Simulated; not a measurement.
A starting guess for TiB$_{2}$:

```xyz
3
Lattice="-1.4195 1.4195 3.4743 1.4195 -1.4195 3.4743 1.4195 1.4195 -3.4743" Properties=species:S:1:pos:R:3 pbc="T T T"
Ti     0.0000     0.0000     0.0000
B      0.0000     0.0000     2.3299
B      0.0000     0.0000     4.6187
```

Question: What pressure and largest force component does r²SCAN in a plane-wave PAW code find here?

Answer: 13.6 GPa and 1.07 eV/Å.

Question: Cell and atoms are relaxed under the start's symmetry. What changes?

Answer: The volume grows by 10.5 % and the energy changes by -837 meV/atom; space group I4/mmm. Structure at the end of this first relaxation, on a 12×12×12 k-mesh:
```xyz
3
Lattice="-1.6103 1.6103 2.9840 1.6103 -1.6103 2.9840 1.6103 1.6103 -2.9840" Properties=species:S:1:pos:R:3 pbc="T T T"
Ti     0.0000     0.0000     0.0000
B      0.0000     0.0000     2.2026
B      0.0000     0.0000     3.7654
```

A made-up cell: these elements were put on the sites of a structure type; neither database checked (COD, Materials Project) lists it. It is not the phase usual at ambient conditions (space group No. 191). The r²SCAN relaxation kept the symmetry of its start; whether a distortion lowers the energy is not shown. No spin polarisation was allowed.

Potentials: the later of the program's two PAW sets.
